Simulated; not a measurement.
Task: Write an input for a single-point calculation of ThIn3 with PBEsol (scalar-relativistic), a cutoff of 420 eV (density cutoff 4 times that), a Γ-centred 8×8×8 mesh and Gaussian smearing of 0.05 eV, without spin polarisation. Forces, stress and eigenvalues are wanted. The structure:
```
Th In
1.0
     5.1124728702    0.0000000000    0.0000000000
     0.0000000000    5.1124728702    0.0000000000
     0.0000000000    0.0000000000    5.1124728702
Th In
1 3
Direct
  0.0000000000 0.0000000000 0.0000000000
  0.0000000000 0.5000000000 0.5000000000
  0.5000000000 0.5000000000 0.0000000000
  0.5000000000 0.0000000000 0.5000000000
```

Result: 
```yaml
crystal:
  lattice:
    - [5.1124728702, 0.0, 0.0]
    - [0.0, 5.1124728702, 0.0]
    - [0.0, 0.0, 5.1124728702]
  atoms:
    - { symbol: Th, position: [0.0, 0.0, 0.0] }
    - { symbol: In, position: [0.0, 0.5, 0.5] }
    - { symbol: In, position: [0.5, 0.5, 0.0] }
    - { symbol: In, position: [0.5, 0.0, 0.5] }
basis:
  ecutwfc: 420
  ecutrho_ratio: 4
kpoints:
  mp_grid: { grid: [8, 8, 8] }
hamiltonian:
  xc: pbesol
scf:
  occupations: { method: gaussian, width: 0.05 }
output:
  forces: true
  stress: true
  eigenvalues: true
```

Launched as:
```sh
dft run input.yaml --threads 4 --pin off --max-ram 8192MiB --backend cpu --events-out ev --progress --plain --runs-dir out
```

Run as written, it has 51 valence electrons, 2553 plane waves at Γ, 48 symmetry operations and 35 irreducible k-points; it took 7 SCF iterations in all. It ran for 3.1 s on 4 threads of Arm Neoverse V1 (shared host), peak memory 0.51 GiB.

The start was a prototype's sites filled with these elements; the Crystallography Open Database holds the compound in this structure.
